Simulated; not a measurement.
With plane-wave PAW PBEsol, GaN in the hexagonal phase (P6_3mc; Pearson symbol hP12) relaxes to a = 3.181 Å, c = 15.573 Å. Ga on 2a has 4 nearest neighbours from 1.95 Å (tetrahedral); Ga on 2b has 4 nearest neighbours from 1.95 Å (tetrahedral); Ga on 2b has 4 nearest neighbours from 1.95 Å (tetrahedral); N on 2a has 4 nearest neighbours from 1.95 Å (tetrahedral). Its formation energy from the elements is -0.58 eV/atom, with no fitted shifts.

The Kohn–Sham gap is 1.76 eV (direct). The valence maximum lies at Γ and the conduction minimum at Γ. The screened hybrid HSE06 puts the gap at 3.06 eV. Gap from PBEsol with spin–orbit coupling: 1.75 eV. The electron mass is 0.16 mₑ (isotropic).

The bulk modulus is 188 GPa. The relaxed-ion elastic constants in GPa are C11 = 342, C12 = 134, C13 = 88.8, C33 = 388, C44 = 91.5. The elastic constants imply a Debye temperature near 614 K. Perturbation theory gives ε∞ = 5.96 (xx = yy), 6.03 (zz). Born charges are Ga +2.64 to +2.67, N -2.66 to -2.65 e.

The cell is a constructed one: a structure type filled with these elements. Its sites differ from those of the usual phase in this space group: another stacking or structure type. Symmetry was held in the PBEsol relaxation; whether a distortion lowers the energy is not shown. The references are the lowest solids computed at this level, not always the standard phases (solids in place of the gases). Scalar-relativistic: spin–orbit coupling is off unless named, which matters more the heavier the elements.

Potentials: the later of the program's two PAW sets.
